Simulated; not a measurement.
A starting guess for YSi:

```
CELL_PARAMETERS angstrom
      4.94699     0.00000     0.00000
     -2.47350     4.28422     0.00000
      0.00000     0.00000     6.89489
ATOMIC_POSITIONS crystal
  Y  0.00000 0.00000 0.00000
  Y  0.00000 0.00000 0.50000
  Si 0.33333 0.66667 0.25000
  Si 0.66667 0.33333 0.75000
```

**Question.** What pressure does plane-wave PAW PBE find here?

**Answer.** -9.5 GPa.

**Question.** Cell and atoms are relaxed under the start's symmetry. What changes?

**Answer.** The volume shrinks by 31.5 % and the energy changes by -730 meV/atom; space group P6_3/mmc. Structure at the end of this first relaxation, on a coarse k-mesh:
```
CELL_PARAMETERS angstrom
      3.83424     0.00000     0.00000
     -1.91712     3.32055     0.00000
      0.00000     0.00000     7.86787
ATOMIC_POSITIONS crystal
  Y  0.00000 0.00000 0.00000
  Y  0.00000 0.00000 0.50000
  Si 0.33333 0.66667 0.25000
  Si 0.66667 0.33333 0.75000
```

The cell is a constructed one: a structure type filled with these elements; neither database checked (COD, Materials Project) lists it. Its standing as an ambient phase is unchecked. The cell was relaxed with PBE under the symmetry of its start; its stability against distortions is not shown here. No spin polarisation was allowed.

Potentials: the later of the program's two PAW sets.
